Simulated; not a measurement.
With the unnamed program at the r²SCAN level (PAW), Co in the cubic phase (P4_132; Co on 8c, Co on 12d) relaxes to a = 6.021 Å.

Electronic character: metallic (no gap). The magnetic state found is ferromagnetic.

The start of the workflow was typed in or built on a structure type; neither database checked (COD, Materials Project) lists it. It is not the phase usual at ambient conditions (space group No. 194). Symmetry was held in the r²SCAN relaxation; its stability against distortions is not shown here. The final state is ferromagnetic, the only order run, not a proven ground state. Other orbital occupations within this spin state were not tried. For itinerant 3d metals, meta-GGAs of the SCAN family and hybrids are commonly reported to give too large moments.

Potentials: the later of the program's two PAW sets.
